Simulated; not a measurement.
The relaxed structure here is a generated cell of NbAs: the first start was made by placing the elements on the sites of a structure type, and the end was not matched to a known phase here, so it may be hypothetical.

One stationary structure of NbAs. The numbers are results of PBE (plane waves to 420 eV, PAW, scalar-relativistic), not measurements.

```
CELL_PARAMETERS angstrom
      3.42516     0.00000     0.00000
     -1.71258     2.96628     0.00000
      0.00000     0.00000     3.48746
ATOMIC_POSITIONS crystal
  Nb 0.00000 0.00000 0.00000
  As 0.66667 0.33333 0.50000
```

Task: Find the space group and the Wyckoff positions (tolerance 0.01 Å).

Result: Space group P-6m2 (No. 187); a = b = 3.425 Å, c = 3.487 Å, α = β = 90.00°, γ = 120.00°

```
atom  site  symmetry       x       y       z
----  ----  --------  ------  ------  ------
Nb      1a      -6m2  0.0000  0.0000  0.0000
As      1f      -6m2  0.6667  0.3333  0.5000
```

This is the AFLOW prototype AB_hP2_187_d_a (B_h, as in WC).

Task: Give the shortest distances between elements (the closest pairs, up to four, under 3.6 Å).

Result: As–Nb 2.64 Å; Nb–Nb 3.43 Å; As–As 3.43 Å.

| Property | Result |
|---|---|
| Volume per atom | 17.72 Å³ |
| Band gap | zero (metallic) |
| Density of states at the Fermi level | about 0.17 states/eV/atom (0.05 eV Fermi–Dirac broadening, 16×16×13 k-mesh) |

No spin polarisation in the result.

The run could not lose the symmetry of its start, so the end can be a saddle point.

All atoms sit on sites fixed by symmetry, so only the cell could relax.
